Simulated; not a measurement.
RaCl2 in the MoSi2-type structure

The computed numbers are results of PBE with spin–orbit coupling (two-component spinors) in a plane-wave PAW code at 600 eV, Γ-centred 8×8×8 mesh, 0.05 eV Gaussian smearing; PAW files: the program's generated set soft_2.

```
Ra Cl
1.0
    -2.14642    2.14642    4.93899
     2.14642   -2.14642    4.93899
     2.14642    2.14642   -4.93899
Ra Cl
1 2
Direct
  0.00000 0.00000 0.00000
  0.34154 0.34154 0.00000
  0.65846 0.65846 0.00000
```

The cell came from substitution into a structure type; whether the compound takes it is for experiment to say.

The pressure at this geometry is -0.1 GPa.

Problem. Which orbitals make up the states within about 0.6 eV of the valence edge?

Solution. Cl 3p 99 % (shares among the projected shells); the gap is 3.30 eV. The projected shells catch only 1 % of the states at the conduction edge, which lie mostly on empty orbitals that aren't projected.

Density of states (tetrahedra, averaged over 0.3 eV; states/eV per cell of 3 atoms; energy in eV from the Fermi level):

```csv
E (eV),DOS
-4.60,0.0
-4.30,3.6
-4.00,4.2
-3.70,3.5
-3.40,6.4
-3.10,3.2
-2.80,6.9
-2.50,5.3
-2.20,4.6
-1.90,2.2
-1.60,0.1
-1.30,0.0
-1.00,0.0
-0.70,0.0
-0.40,0.0
-0.10,0.0
0.20,0.0
0.50,0.0
0.80,0.0
1.10,0.0
1.40,0.0
1.70,0.0
2.00,0.3
2.30,0.4
2.60,0.5
2.90,0.9
3.20,1.6
3.50,1.2
3.80,1.6
4.10,2.8
4.40,2.3
```

Formal charges Ra²⁺, Cl⁻ balance and leave closed shells on every ion, so a band insulator is expected, and the gap is 3.30 eV.

Kohn–Sham gaps of semilocal functionals lie under measured ones, often by a third or more.

Wall-clock times with 3 atoms in the input: PBE single point, 33 s; PBE single point with spin-orbit coupling, 68 s. They ran on 2 threads of Arm Neoverse V1. Launch command: `dft run input.yaml --threads 2 --pin off --max-ram 3072MiB --backend cpu --events-out ev --progress --plain --runs-dir out`. This isn't a like-for-like benchmark. The hosts were shared with other jobs. The program was a development build.
